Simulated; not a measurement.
An input:

Input:
```yaml
crystal:
  lattice:
    - [0.0, 2.7553819941, 2.7553819941]
    - [2.7553819941, 0.0, 2.7553819941]
    - [2.7553819941, 2.7553819941, 0.0]
  atoms:
    - { symbol: Ca, position: [0.0, 0.0, 0.0] }
    - { symbol: F, position: [0.75, 0.75, 0.75] }
    - { symbol: F, position: [0.25, 0.25, 0.25] }
kpoints:
  mp_grid: { grid: [9, 9, 9] }
  band_path:
    path:
      - [[0.0, 0.0, 0.0], [0.5, 0.0, 0.5], [0.625, 0.25, 0.625]]  # Γ-X-U
      - [[0.375, 0.375, 0.75], [0.0, 0.0, 0.0], [0.5, 0.5, 0.5], [0.5, 0.25, 0.75], [0.5, 0.0, 0.5]]  # K-Γ-L-W-X
      - [VBM, CBM]
    npoints: 18
basis: { xc_grid: 2 }
hamiltonian:
  xc: pbe
  pseudopotentials: { paw: { folder: ./paw }, kind: paw }
scf:
  n_extra_bands: 8
  convergence: { dr2_threshold: 0.0000000001 }
  occupations: { method: fixed }
checkpoint: { write: static.run }
output:
  forces: true
  stress: true
  eigenvalues: true
  cutoff_correction: 700 eV
  dos:
    e_range: [-15.0, 12.0]
    de: 0.05
    nscf_kmesh: { grid: [13, 13, 13] }
    projected: { site_lists: { cell: [Ca, F] } }
```

How many symmetry operations and irreducible k-points will the run report?

48 operations, 35 of 729 k-points.

With a cutoff of 420 eV, how many plane waves at Γ?

869.

It took roughly 8 core-seconds on shared server cores.

Space group Fm-3m (fluorite). The PBE relaxation kept the symmetry of its start.

Potentials: the earlier of the program's two PAW sets.

The program is a plane-wave DFT code.
